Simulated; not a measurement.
Kick test of a cell of SmCl

The cell was found from a structure generator's guess, not taken from experiment.

All numbers below come from DFT PBE, scalar-relativistic, plane waves, PAW, and for the lanthanide a 4f-in-core norm-conserving potential. Settings: cutoff 690 eV, Γ-centred mesh 10×10×6 on the computed 4-atom cell, Gaussian smearing of 0.10 eV; no spin polarisation.

The cell below (4 atoms, space group P4/nmm (No. 129)) is relaxed within its symmetry.

```yaml
crystal:
  lattice:
    - [3.88248, 0.00000, 0.00000]
    - [0.00000, 3.88248, 0.00000]
    - [0.00000, 0.00000, 6.81811]
  atoms:
    - { symbol: Sm, position: [0.50000, 0.00000, 0.31341] }
    - { symbol: Sm, position: [0.00000, 0.50000, 0.68659] }
    - { symbol: Cl, position: [0.50000, 0.00000, 0.85352] }
    - { symbol: Cl, position: [0.00000, 0.50000, 0.14648] }
```

For the test a repeat of it with 8 atoms (edges 3.88, 6.82, 7.76 Å) was strained at random (σ = 1.5 % a component), the atoms were moved at random (σ = 0.05 Å), and all was relaxed again on a coarse 6×4×4 mesh (in the run’s order of axes) with 0.20 eV smearing, with no symmetry imposed.

Problem. Is the structure stable against such a distortion?

Solution. It returns, within 1 meV/atom of the unmoved cell on that mesh and with the same symmetry when read at 0.1 Å (P4mm at 0.01 Å, so small strains and shifts remain). No instability shows in this cell; modes of other wave vectors, which need another repeat, aren't tested.

The lanthanide is trivalent by construction, without f bands, f moments or other valences.

Wall times, where recorded: PBE single point (8 atoms), 44 s; PBE cell relaxation (2 runs, 4 to 8 atoms), 3 to 7.7 min each. They ran on one thread of Arm Neoverse V2. Launch command: `dft run input.yaml --threads 1 --pin off --max-ram 2816MiB --backend cpu --events-out ev --progress --plain --runs-dir out`. This isn't a like-for-like benchmark. The hosts were shared, so the times are rough. The program was a development build.
